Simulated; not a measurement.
In PBEsol (plane waves, PAW), Na in the dhcp (α-La type) structure (P6_3/mmc) relaxes to a = 3.728 Å, c = 12.098 Å. Na on 2a has 12 nearest neighbours from 3.71 Å (cuboctahedral); Na on 2c has 12 nearest neighbours from 3.71 Å (anticuboctahedral).

Electronic character: metallic (no gap).

The first step of the workflow began from a Materials Project structure, measured or hypothetical; the Crystallography Open Database files this formula in space group No. 194, but the cells were not matched. It is not the phase usual at ambient conditions (space group No. 229). The cell was relaxed with PBEsol under the symmetry of its start; whether a distortion lowers the energy is not shown. Axis ratios of metals converge slowly with the k-mesh, so a and c are less sure than the volume.

Potentials: the later of the program's two PAW sets.
